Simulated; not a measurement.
A relaxed structure of MnSi. Computed with r2SCAN (plane waves to 500 eV, PAW, scalar-relativistic).

```
CELL_PARAMETERS angstrom
      4.56029     0.00000     0.00000
      0.00000     4.56029     0.00000
      0.00000     0.00000     4.56029
ATOMIC_POSITIONS crystal
  Mn 0.13909 0.13909 0.13909
  Mn 0.63909 0.36091 0.86091
  Mn 0.86091 0.63909 0.36091
  Mn 0.36091 0.86091 0.63909
  Si 0.84525 0.84525 0.84525
  Si 0.34525 0.65475 0.15475
  Si 0.15475 0.34525 0.65475
  Si 0.65475 0.15475 0.34525
```

### Question
Find the space group and the Wyckoff positions (tolerance 0.01 Å).

### Answer
Space group P2₁3 (No. 198); a = b = c = 4.5603 Å, α = β = γ = 90.00°

```
atom  site  symmetry       x       y       z
----  ----  --------  ------  ------  ------
Mn      4a       .3.  0.1391  0.1391  0.1391
Si      4a       .3.  0.8453  0.8453  0.8453
```

This is the AFLOW prototype AB_cP8_198_a_a (B20, as in FeSi).

### Question
Give the shortest distances between elements (the closest pairs, up to four, under 3.6 Å).

### Answer
Mn–Si 2.32 Å; Mn–Mn 2.80 Å; Si–Si 2.82 Å.

The volume per atom is 11.85 Å³. The band gap comes out as zero (metallic) and the density of states at the Fermi level is about 0.26 states/eV/atom (0.05 eV Fermi–Dirac broadening, 10×10×10 k-mesh). The magnetic moment comes out as net 1.01 μB/atom, ferromagnetic.

Spin state reached: ferromagnetic (net 1.01 μB/atom), from parallel starting moments; other spin orders were not run from this start. r2SCAN tends to overstate moments in metals.

The run could not lose the symmetry of its start; a randomly shaken copy of 8 atoms returns to this structure.
